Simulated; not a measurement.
Simulated powder pattern, neutron, λ = 1.5401 Å (kinematic, ideal powder, no thermal factors, coherent scattering alone; the 30 strongest lines at most, above 1 %, up to 2θ = 90°):

```
2θ (°)  I/Imax (%)
------  ----------
28.15          7.2
40.23          100
49.82          3.4
58.20           27
65.88          6.6
73.12           78
86.91           32
```

The pattern belongs to a structure relaxed with DFT-PBEsol with PAW potentials.

The compound is ScRu.

Q: Give the crystal system and the lattice parameters.

A: cubic, Pm-3m; a = 3.167 Å.

The workflow started from an entry of the Crystallography Open Database (COD). Its standing as an ambient phase is unchecked. The cell was relaxed with PBEsol under the symmetry of its start; of distortions, only those at the zone centre were tested. No spin polarisation was allowed.

Potentials: the later of the program's two PAW sets.
